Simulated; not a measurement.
Starting cell, ZrN (rock salt):

```yaml
crystal:
  lattice:
    - [0.00000, 2.29325, 2.29325]
    - [2.29325, 0.00000, 2.29325]
    - [2.29325, 2.29325, 0.00000]
  atoms:
    - { symbol: N, position: [0.00000, 0.00000, 0.00000] }
    - { symbol: Zr, position: [0.50000, 0.50000, 0.50000] }
```

In each cell atom 1 (N, nearest neighbour Zr at 2.293 Å; its periodic images, 3.2 Å or more away, move with it) moves by s·(0.000, 0.000, 1.000) (along Cartesian z), the rest being held.

Level of theory: r2SCAN (plane waves to 500 eV, PAW, scalar-relativistic). k mesh 14×14×14 (Γ-centred), Fermi-Dirac smearing 0.05 eV. Energies are smeared free energies. With partly filled bands, energies and forces of such displacements shift with the k mesh and the smearing. The PAW data are the program's earlier set. ZrN is run without spin polarisation. ZrN was relaxed with its symmetry unable to fall. ΔE is measured from the undisplaced structure. The last digit holds for this mesh only.

| s (Å) | ΔE (meV/cell) |
|---|---|
| -0.230 | 282.2 |
| -0.184 | 179.8 |
| -0.138 | 100.8 |
| -0.092 | 44.7 |
| -0.046 | 11.2 |
| 0.000 | 0.0 |
| 0.046 | 11.2 |
| 0.092 | 44.7 |
| 0.138 | 100.8 |
| 0.184 | 179.8 |
| 0.230 | 282.2 |

Q: What force constant k = d²E/ds² at s = 0 does the table give?

A: 11 eV/Å². It is the second difference of the nearest points, corrected with the next pair.

Q: With k = 10.61 eV/Å² from the forces, is the well harmonic out to s = 0.230 Å?

A: ½ks² = 281 meV/cell against the computed 282 meV/cell, so the well is close to harmonic there.

(A displaced cell: forces are minus the slopes of the energy, force constants its curvatures, and phonons follow from these.)
